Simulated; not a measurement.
### Question
CoAs3 in space group Im-3 (No. 204; Co on 8c, As on 24g) is relaxed with PBEsol in a plane-wave PAW code. What lattice parameters of the conventional cell result?

### Answer
a = 8.151 Å.

### Question
Give the free coordinates with the occupied sites.

### Answer
In one choice of origin and axes:

```json
[
 {"atom": "Co", "site": "8c", "symmetry": ".-3.", "x": "0.2500", "y": "0.2500", "z": "0.2500"},
 {"atom": "As", "site": "24g", "symmetry": "m..", "x": "0.0000", "y": "0.1523", "z": "0.3409"}
]
```

### Question
Is it a metal or does it have a gap at this level?

### Answer
No gap at this level.

The workflow started from a Materials Project entry (that database holds measured and hypothetical structures alike); the Crystallography Open Database files this formula in space group No. 204, but the cells were not matched. Whether it is the stable phase at ambient conditions was not checked. The cell was relaxed with PBEsol under the symmetry of its start; its stability against distortions is not shown here. The run is not spin-polarised. Scalar-relativistic: spin–orbit coupling is off unless named, which matters more the heavier the elements.

Potentials: the later of the program's two PAW sets.
